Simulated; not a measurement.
Al$_{2}$ZnO$_{4}$ (spinel, space group No. 227) at seven volumes, plane-wave PAW LDA, cubic cell held fixed and atoms relaxed at each. One row is withheld.

| V (Å³/atom) | P (GPa) | gap on the k-mesh (eV) |
|---|---|---|
| 8.338 | 25.03 | 5.00 |
| 8.612 | 15.34 | 4.74 |
| 8.887 | ? | ? |
| 9.162 | -0.01 | 4.26 |
| 9.437 | -6.07 | 4.03 |
| 9.712 | -11.24 | 3.82 |
| 9.987 | -15.66 | 3.61 |

Fit the shown pressures and predict the withheld one.

P = (3/2)B₀(x^(7/2) − x^(5/2))[1 + (3/4)(B′ − 4)(x − 1)] with x = (V₀/V)^(2/3). Least squares on the six rows gives V₀ = 9.161 Å³/atom, B₀ = 218 GPa, B′ = 4.23. At V = 8.887, x = 1.0205 and P = 7.06 GPa. The run itself gave 7.07 GPa.

Do the same for the gap.

A parabola in y = ln(V/V₀) gives E_g = 4.26 + (-7.7)y + (2)y² eV; at y = -0.0304 that is 4.49 eV. The run gave 4.49 eV.

Space group Fd-3m (spinel). The cell was relaxed with LDA under the symmetry of its start; phonons on a q-mesh show no instability.

Potentials: the later of the program's two PAW sets.
